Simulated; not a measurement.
A plane-wave DFT run (scalar-relativistic PAW potentials unless the input names others): input and command.

```yaml
crystal:
  lattice:
    - [1.5404065918, -2.2076592856, 0.0]
    - [1.5404065918, 2.2076592856, 0.0]
    - [0.0, 0.0, 4.2783262398]
  atoms:
    - { symbol: V, position: [0.0, 0.0, 0.0], spin: 2.0 }
    - { symbol: W, position: [0.5, 0.5, 0.5] }
basis:
  ecutwfc: 420
kpoints:
  mp_grid: { grid: [16, 16, 10] }
hamiltonian:
  xc: pbe
scf:
  occupations: { method: fermi_dirac, width: 0.15 }
  max_iter: 100
output:
  forces: true
  eigenvalues: true
  stress: true
```

```bash
dft run input.yaml --threads 1 --pin off --max-ram 3072MiB --backend cpu --events-out ev --progress --plain --runs-dir out
```

Q: What is wrong with this input?

A: The program refuses it, because of a moment without spin polarisation (crystal.atoms[0].spin: not typed → 2.0). Without that key it is accepted.

Abridged log:
```
Error: inconsistent input (magnetization.spin_polarized): false but per-atom `spin:`, `per_species`, `initial_magnetization`, `magnetic_field`, or `spin_locking` is set
```